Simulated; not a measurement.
# Data sheet: MgSe (DFT)

MgSe:
```cif
data_MgSe
_chemical_formula_sum 'Mg1 Se1'
_space_group_name_H-M_alt 'P 1'
_space_group_IT_number 1
_cell_length_a 4.20515
_cell_length_b 4.20515
_cell_length_c 4.20515
_cell_angle_alpha 60.000
_cell_angle_beta 60.000
_cell_angle_gamma 60.000
loop_
_space_group_symop_operation_xyz
  'x, y, z'
loop_
_atom_site_label
_atom_site_type_symbol
_atom_site_fract_x
_atom_site_fract_y
_atom_site_fract_z
_atom_site_occupancy
Mg1 Mg 0.00000 0.00000 0.00000 1
Se1 Se 0.75000 0.75000 0.75000 1
```

Space group F-43m (No. 216), zinc blende; conventional cell a = b = c = 5.9470 Å, α = β = γ = 90.00°.

Method: r²SCAN in a plane-wave PAW code. Structure relaxed to zero pressure with the same functional. Other levels are named where they apply.

**Cell and energy**

Volume per atom: 26.29 Å³
Density: 3.26 g/cm³
Formation energy from the elements (no fitted shifts): -1467 meV/atom

**Electronic structure**

* **Band gap**: 3.33 eV (direct)
* **Valence-band maximum**: at Γ
* **Conduction-band minimum**: at Γ
* **Electron effective mass**: 0.21 mₑ (isotropic)
* **Electron effective mass with spin–orbit coupling**: 0.21 mₑ (isotropic)
* **Hole effective mass, band 1 of 3 at the edge**: 1.2 along [100], 14 along [110], 3.1 along [111] (mₑ)
* **Hole effective mass, band 2 of 3 at the edge**: 1.2 along [100], 1.2 along [110], 3.1 along [111] (mₑ)
* **Hole effective mass, band 3 of 3 at the edge**: 0.27 along [100], 0.23 along [110], 0.21 along [111] (mₑ)
* **Hole effective mass with spin–orbit coupling, band 1 of 2 at the edge**: 1.2 along [100], 2.3 along [110], 3.0 along [111] (mₑ)
* **Hole effective mass with spin–orbit coupling, band 2 of 2 at the edge**: 0.35 along [100], 0.31 along [110], 0.30 along [111] (mₑ)
* **HSE06 gap on the r²SCAN cell**: 3.62 eV
* **Gap with spin–orbit coupling**: 3.21 eV

**Mechanics**

- Bulk modulus (Birch–Murnaghan fit): 49.6 GPa
- Pressure derivative B′: 4.0

**Charges**

* **Bader charges**: Mg +1.65, Se -1.65 e

The workflow started from a Materials Project entry (that database holds measured and hypothetical structures alike); the Crystallography Open Database copy checked does not list it. COD files the formula under space group No. 225. Whether it is the stable phase at ambient conditions was not checked. The cell was relaxed with r²SCAN under the symmetry of its start; whether a distortion lowers the energy is not shown. The references are the lowest solids computed at this level, not always the standard phases. Scalar-relativistic: spin–orbit coupling is off unless named, which matters more the heavier the elements.

Potentials: the later of the program's two PAW sets.
